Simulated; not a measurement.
Input file for the program:

Input:
```yaml
crystal:
  lattice:
    - [0.0, 3.7707950703, 3.7707950703]
    - [3.7707950703, 0.0, 3.7707950703]
    - [3.7707950703, 3.7707950703, 0.0]
  atoms:
    - { symbol: Hf, position: [0.5, 0.5, 0.5] }
    - { symbol: Hf, position: [0.75, 0.75, 0.75] }
    - { symbol: W, position: [0.125, 0.125, 0.125] }
    - { symbol: W, position: [0.625, 0.125, 0.125] }
    - { symbol: W, position: [0.125, 0.125, 0.625] }
    - { symbol: W, position: [0.125, 0.625, 0.125] }
kpoints:
  mp_grid: { grid: [10, 10, 10] }
basis: { xc_grid: 2 }
hamiltonian:
  xc: pbesol
  pseudopotentials: { kind: paw }
scf:
  occupations: { method: gaussian, width: 0.1 }
relax:
  f_tol: 0.002
  max_steps: 60
  cell: { stress_tol: 0.015 }
output: { eigenvalues: true }
```

Output (shortened):

```
Pseudopotential: Hf, paw, valence charge 26
Pseudopotential: W, paw, valence charge 14
Functional definition: PBEsol
Crystal: 6 atoms, lattice volume = 107.233 Å³
Basis set: ecut = 420 eV, 2085 PW (Γ), exchange–correlation on 72×72×72 points (8 copies of the dense FFT grid, shifted against one another)
Bands: 65, of which v1, the nominal top of the filled ones, is band 54 counted from 1 (53 counted from 0)
Symmetry: 48 space group operations
Space group: Fd-3m (ITA 227), of the structure as read, at distance tolerance 4.8e-5 Å
k-points: 47 of 1000
SCF iter   1: F=—  HF=-72223.259889 eV  |F-HF|=—  |Δ(HF+E_count)|=         —  Δρ=2.63e-3  dr2=5.72e-3  ethr=1.77e-3  ⟨swp⟩=4.9  Hψ=11386  notcnv=0  defer=6
preconditioner: auto → Kerker (q_TF=auto, 2.732 Å⁻¹)
SCF iter   2: F=—  HF=-72223.259264 eV  |F-HF|=—  |Δ(HF+E_count)|=   6.25e-4  Δρ=1.54e-3  dr2=2.02e-3  ethr=5.29e-6  ⟨swp⟩=2.0  Hψ=5350  notcnv=0  defer=7
SCF iter   3: F=—  HF=-72223.259304 eV  |F-HF|=—  |Δ(HF+E_count)|=   4.03e-5  Δρ=4.52e-4  dr2=2.50e-4  ethr=1.87e-6  ⟨swp⟩=2.1  Hψ=4521  notcnv=0  defer=7
SCF iter   4: F=—  HF=-72223.259076 eV  |F-HF|=—  |Δ(HF+E_count)|=   2.28e-4  Δρ=1.29e-4  dr2=1.04e-5  ethr=2.32e-7  ⟨swp⟩=2.1  Hψ=5234  notcnv=0  defer=7
SCF iter   5: F=—  HF=-72223.259071 eV  |F-HF|=—  |Δ(HF+E_count)|=   5.32e-6  Δρ=3.59e-5  dr2=1.37e-6  ethr=9.65e-9  ⟨swp⟩=2.1  Hψ=5295  notcnv=0  defer=7
SCF iter   6: F=—  HF=-72223.259070 eV  |F-HF|=—  |Δ(HF+E_count)|=   3.97e-7  Δρ=1.04e-5  dr2=1.14e-7  ethr=1.27e-9  ⟨swp⟩=1.9  Hψ=3420  notcnv=0  defer=7
SCF iter   7: F=-72223.259070 eV  HF=-72223.259070 eV  |F-HF|=1.16e-8  |Δ(HF+E_count)|=   3.01e-8  Δρ=2.22e-6  dr2=5.88e-9  ethr=9.26e-11  ⟨swp⟩=8.5  Hψ=12489  notcnv=0
SCF 1 converged in 7 iterations: F = -72223.259070 eV  dr2 = 5.88e-9
relax step   1: F+E_penalty+E_count = -72223.25907029 eV  Δ(F+E_penalty+E_count) = +0.000e0 eV  max|allowed force component| = 6.939e-18 eV/Å  Δτ_max = 0.0000 Å  P = +0.059 GPa  Ω = 107.233 Å³  (7 SCF iters, dr2 threshold 1.00e-7 eV, accepted)
Crystal: 6 atoms, lattice volume = 107.323 Å³
iter 1 solved again at ethr=2.39e-8 eV; its pass at ethr=3.10e-3 eV (dr2=2.58e-5 eV) is discarded
SCF iter   1: F=—  HF=-72223.259023 eV  |F-HF|=—  |Δ(HF+E_count)|=         —  Δρ=8.55e-5  dr2=2.75e-5  ethr=2.39e-8  ⟨swp⟩=2.0  Hψ=12621  notcnv=0
preconditioner: auto → Kerker (q_TF=auto, 2.731 Å⁻¹)
SCF iter   2: F=—  HF=-72223.259026 eV  |F-HF|=—  |Δ(HF+E_count)|=   2.78e-6  Δρ=4.77e-5  dr2=8.42e-6  ethr=2.39e-8  ⟨swp⟩=1.2  Hψ=3064  notcnv=0
SCF iter   3: F=—  HF=-72223.259017 eV  |F-HF|=—  |Δ(HF+E_count)|=   8.27e-6  Δρ=9.66e-6  dr2=1.83e-7  ethr=7.80e-9  ⟨swp⟩=2.0  Hψ=4442  notcnv=0
SCF iter   4: F=—  HF=-72223.259017 eV  |F-HF|=—  |Δ(HF+E_count)|=   1.43e-7  Δρ=5.09e-6  dr2=3.09e-8  ethr=1.69e-10  ⟨swp⟩=2.0  Hψ=5434  notcnv=0
iter 5 did not close the SCF: its close was put off for the readings that it lacked (scf_convergence_deferred on its scf_iter line)
SCF iter   5: F=-72223.259017 eV  HF=-72223.259017 eV  |F-HF|=4.09e-9  |Δ(HF+E_count)|=   9.97e-9  Δρ=2.00e-6  dr2=5.35e-9  ethr=2.87e-11  ⟨swp⟩=2.0  Hψ=5419  notcnv=0
SCF iter   6: F=-72223.259017 eV  HF=-72223.259017 eV  |F-HF|=2.76e-10  |Δ(HF+E_count)|=   1.06e-9  Δρ=3.42e-7  dr2=3.38e-10  ethr=4.95e-12  ⟨swp⟩=3.0  Hψ=9988  notcnv=0
SCF 2 converged in 6 iterations: F = -72223.259017 eV  dr2 = 3.38e-10
relax step   2: F+E_penalty+E_count = -72223.25901730 eV  Δ(F+E_penalty+E_count) = +5.299e-5 eV  max|allowed force component| = 3.585e-17 eV/Å  Δτ_max = 0.0000 Å  P = -0.137 GPa  Ω = 107.323 Å³  energy of the carried Pulay correction = -3.104e-5 eV  (6 SCF …
Crystal: 6 atoms, lattice volume = 107.260 Å³
iter 1 solved again at ethr=1.14e-8 eV; its pass at ethr=3.10e-3 eV (dr2=1.23e-5 eV) is discarded
SCF iter   1: F=—  HF=-72223.259071 eV  |F-HF|=—  |Δ(HF+E_count)|=         —  Δρ=5.94e-5  dr2=1.31e-5  ethr=1.14e-8  ⟨swp⟩=2.0  Hψ=12602  notcnv=0
preconditioner: auto → Kerker (q_TF=auto, 2.731 Å⁻¹)
SCF iter   2: F=—  HF=-72223.259066 eV  |F-HF|=—  |Δ(HF+E_count)|=   5.12e-6  Δρ=3.29e-5  dr2=3.94e-6  ethr=1.14e-8  ⟨swp⟩=1.2  Hψ=3065  notcnv=0
SCF iter   3: F=—  HF=-72223.259066 eV  |F-HF|=—  |Δ(HF+E_count)|=   3.27e-7  Δρ=8.49e-6  dr2=1.35e-7  ethr=3.64e-9  ⟨swp⟩=2.0  Hψ=4436  notcnv=0
SCF iter   4: F=—  HF=-72223.259066 eV  |F-HF|=—  |Δ(HF+E_count)|=   1.32e-7  Δρ=3.80e-6  dr2=1.91e-8  ethr=1.25e-10  ⟨swp⟩=2.1  Hψ=5432  notcnv=0
SCF iter   5: F=—  HF=-72223.259066 eV  |F-HF|=—  |Δ(HF+E_count)|=   4.16e-9  Δρ=1.81e-6  dr2=4.78e-9  ethr=1.77e-11  ⟨swp⟩=2.1  Hψ=5423  notcnv=0
SCF iter   6: F=—  HF=-72223.259066 eV  |F-HF|=—  |Δ(HF+E_count)|=   1.03e-9  Δρ=2.11e-7  dr2=9.69e-11  ethr=4.42e-12  ⟨swp⟩=2.0  Hψ=4743  notcnv=0
SCF iter   7: F=—  HF=-72223.259066 eV  |F-HF|=—  |Δ(HF+E_count)|=  1.46e-11  Δρ=7.94e-8  dr2=9.22e-12  ethr=1.00e-12  ⟨swp⟩=1.0  Hψ=3057  notcnv=0
SCF iter   8: F=-72223.259066 eV  HF=-72223.259066 eV  |F-HF|=1.46e-11  |Δ(HF+E_count)|=    0.00e0  Δρ=1.39e-8  dr2=3.00e-13  ethr=1.00e-12  ⟨swp⟩=5.1  Hψ=13209  notcnv=0
SCF 3 converged in 8 iterations: F = -72223.259066 eV  dr2 = 3.00e-13
relax step   3: F+E_penalty+E_count = -72223.25906595 eV  Δ(F+E_penalty+E_count) = +4.341e-6 eV  max|allowed force component| = 3.971e-17 eV/Å  Δτ_max = 0.0000 Å  P = +0.000 GPa  Ω = 107.260 Å³  energy of the carried Pulay correction = -9.333e-6 eV  (8 SCF iters, accepted)
Crystal: 6 atoms, lattice volume = 107.260 Å³
iter 1 solved again at ethr=9.86e-9 eV; its pass at ethr=3.10e-3 eV (dr2=1.07e-5 eV) is discarded
SCF iter   1: F=—  HF=-72223.259092 eV  |F-HF|=—  |Δ(HF+E_count)|=         —  Δρ=9.68e-7  dr2=1.52e-10  ethr=9.86e-9  ⟨swp⟩=3.7  Hψ=20595  notcnv=0
preconditioner: auto → Kerker (q_TF=auto, 2.731 Å⁻¹)
SCF iter   2: F=—  HF=-72223.259085 eV  |F-HF|=—  |Δ(HF+E_count)|=   7.36e-6  Δρ=6.31e-7  dr2=1.18e-10  ethr=1.00e-12  ⟨swp⟩=3.4  Hψ=7680  notcnv=0
SCF iter   3: F=—  HF=-72223.259085 eV  |F-HF|=—  |Δ(HF+E_count)|=  4.37e-11  Δρ=3.68e-7  dr2=2.91e-11  ethr=1.00e-12  ⟨swp⟩=1.0  Hψ=3055  notcnv=0
SCF iter   4: F=—  HF=-72223.259085 eV  |F-HF|=—  |Δ(HF+E_count)|=  2.91e-11  Δρ=1.02e-7  dr2=3.90e-12  ethr=1.00e-12  ⟨swp⟩=1.0  Hψ=3055  notcnv=0
iter 5 did not close the SCF: its close was put off for the readings that it lacked (scf_convergence_deferred on its scf_iter line)
SCF iter   5: F=-72223.259085 eV  HF=-72223.259085 eV  |F-HF|=2.91e-11  |Δ(HF+E_count)|=    0.00e0  Δρ=2.78e-8  dr2=1.70e-13  ethr=1.00e-12  ⟨swp⟩=1.0  Hψ=3055  notcnv=0
iter 6 did not close the SCF: its close was put off for the readings that it lacked (scf_convergence_deferred on its scf_iter line)
SCF iter   6: F=-72223.259085 eV  HF=-72223.259085 eV  |F-HF|=0.00e0  |Δ(HF+E_count)|=  1.46e-11  Δρ=1.85e-8  dr2=2.58e-13  ethr=1.00e-12  ⟨swp⟩=1.0  Hψ=3055  notcnv=0  recentre
iter 7 did not close the SCF: its close was put off for the readings that it lacked (scf_convergence_deferred on its scf_iter line)
SCF iter   7: F=-72223.259085 eV  HF=-72223.259085 eV  |F-HF|=2.91e-11  |Δ(HF+E_count)|=  2.91e-11  Δρ=4.08e-9  dr2=4.02e-15  ethr=1.00e-12  ⟨swp⟩=1.0  Hψ=3055  notcnv=0
iter 8 did not close the SCF: its close was put off for the readings that it lacked (scf_convergence_deferred on its scf_iter line)
SCF iter   8: F=-72223.259085 eV  HF=-72223.259085 eV  |F-HF|=0.00e0  |Δ(HF+E_count)|=  2.91e-11  Δρ=4.06e-9  dr2=1.21e-14  ethr=1.00e-12  ⟨swp⟩=1.0  Hψ=3055  notcnv=0  recentre
SCF iter   9: F=-72223.259085 eV  HF=-72223.259085 eV  |F-HF|=1.46e-11  |Δ(HF+E_count)|=    0.00e0  Δρ=6.41e-10  dr2=3.26e-16  ethr=1.00e-12  ⟨swp⟩=4.0  Hψ=10501  notcnv=0
SCF 4 converged in 9 iterations: F = -72223.259085 eV  dr2 = 3.26e-16
relax step   4: F+E_penalty+E_count = -72223.25908475 eV  Δ(F+E_penalty+E_count) = -1.880e-5 eV  max|allowed force component| = 3.701e-17 eV/Å  Δτ_max = 0.0000 Å  P =  0.000 GPa  Ω = 107.260 Å³  stress off target by 5.35e-5 GPa  SCF on the basis re-selected …
basis re-selected at this cell: Δ(F+E_penalty+E_count) = -1.880e-5 eV, ΔP =  0.000 GPa vs the last step
the relaxation is at rest under the 48 symmetry operations that the run kept from its start: a minimum is not shown …
SCF converged after 9 iterations
Stability not checked: this state was not tested for a lower state beside it, because too few of the mixer's solves of this state at the end of the SCF gave a …
Free energy (F): -72223.259085 eV
Harris-Foulkes:  -72223.259085 eV  (|F-HF|=1.46e-11)
Internal energy: -72223.248425 eV  (E = F + TS)
E sigma→0 (E₀):  -72223.253755 eV
Entropy (-TS):   -0.010660 eV (-1.777 meV/atom)
Fermi energy:    20.985125 eV
--- Per-component energies (eV) ---
  E_band       = -232.062813
  E_kinetic    = 2645.686022
  E_local      = -12875.310436  (includes V_loc(G=0)·N_el)
  E_nonlocal   = -2462.116063
  E_hartree    = 5806.217227
  E_xc         = -1655.247672
  E_vxc        = -1485.159196  (∫ρ·V_xc dr)
  E_paw        = -47358.302996  (= ΣΔE_a)
  E_vpaw       = 2332.402619  (= ΣTr[D̂ρ^β])
  E_aug_tail   = -0.000214  (compensation charges beyond the density's cutoff)
  E_ewald      = -16327.563645
  E_core_change = 3.389352  (= ΣΔE_core)
  E_smearing   = -0.010660  (= −TS)
  E_closure    = 0.000000  (closes the sum)
  Σ components = -72223.259085   (vs F -72223.259085, Δ=0.00e0)
  [band-id]    e_kinetic+e_local+e_nonlocal+2·e_hartree+e_vxc+e_vpaw+e_augmentation_tail = -232.062815   (vs E_band -232.062813, Δ=-2.33e-6)
--- Forces (eV/Å), atoms counted from 1 ---
  atom   1  Hf     0.00000000     0.00000000     0.00000000
  atom   2  Hf     0.00000000     0.00000000     0.00000000
  atom   3  W      0.00000000     0.00000000     0.00000000
  atom   4  W      0.00000000     0.00000000     0.00000000
  atom   5  W      0.00000000     0.00000000     0.00000000
  atom   6  W      0.00000000     0.00000000     0.00000000
  max |Σ_I F_I| component: 9.25e-18 eV/Å
--- Stress (GPa, compression-positive) ---
       -0.000053       0.000000       0.000000
        0.000000      -0.000053       0.000000
        0.000000       0.000000      -0.000053
  P = ⅓ Tr σ = -0.0001 GPa (-0.001 kbar)
--- Band table (eV; the first three rows and the last of 47) ---
  k-point 0: bands = ["-52.4609", "-52.2930", "-52.2930", "-52.2930", "-40.4158", "-40.3888", "-17.8786", "-17.0900", "-17.0900", "-17.0900", "-16.8427", "-16.8427", "-16.2198", "-16.2198", "-16.2198", "-16.0111", "-16.0111", "-16.0111", "-9.1550", "-9.1550", …
  k-point 1: bands = ["-52.4578", "-52.2961", "-52.2930", "-52.2930", "-40.4153", "-40.3893", "-17.8524", "-17.0827", "-17.0777", "-17.0777", "-16.8370", "-16.8370", "-16.2347", "-16.2347", "-16.2198", "-16.0514", "-16.0167", "-16.0167", "-9.1554", "-9.1554", …
  k-point 2: bands = ["-52.4493", "-52.3048", "-52.2930", "-52.2930", "-40.4140", "-40.3907", "-17.7807", "-17.0573", "-17.0462", "-17.0462", "-16.8159", "-16.8159", "-16.2816", "-16.2816", "-16.2197", "-16.1660", "-16.0287", "-16.0287", "-9.1564", "-9.1564", …
  k-point 46: bands = ["-52.3774", "-52.3774", "-52.2930", "-52.2930", "-40.4024", "-40.4024", "-17.2167", "-17.2167", "-16.8518", "-16.8518", "-16.6351", "-16.6351", "-16.6151", "-16.6151", "-16.3706", "-16.3706", "-16.1545", "-16.1545", "-9.1798", …
--- Relaxed structure (3 steps of the walk, 2 accepted, 1 SCFs on fresh bases) ---
  F+E_penalty+E_count = -72223.25908475 eV   max|allowed force component| = 3.701e-17 eV/Å   (the final SCF, on the basis selected at the relaxed cell)
  cell:  # Å, volume = 107.2601 Å³
    - [0.0, 3.771111963838699, 3.771111963838699]
    - [3.771111963838699, 0.0, 3.771111963838699]
    - [3.771111963838699, 3.771111963838699, 0.0]
  atoms:
    - { symbol: Hf, position: [0.49999999999999994, 0.49999999999999994, 0.49999999999999994] }
    - { symbol: Hf, position: [0.7499999999999999, 0.7499999999999999, 0.7499999999999999] }
    - { symbol: W, position: [0.12499999999999999, 0.12499999999999999, 0.12499999999999999] }
    - { symbol: W, position: [0.6249999999999999, 0.125, 0.125] }
    - { symbol: W, position: [0.12499999999999999, 0.12499999999999999, 0.6249999999999999] }
    - { symbol: W, position: [0.125, 0.6249999999999999, 0.125] }
```

Cost: about 70 core-seconds (a rough figure) on shared cores.

The first step of the workflow began from a Materials Project structure, measured or hypothetical; the Crystallography Open Database files this formula in space group No. 227, but the cells were not matched. Whether it is the stable phase at ambient conditions was not checked. Symmetry was held in the PBEsol relaxation; its stability against distortions is not shown here. The run is not spin-polarised. Spin–orbit coupling is left out wherever it is not named.

Potentials: the later of the program's two PAW sets.

The program is a plane-wave DFT code.
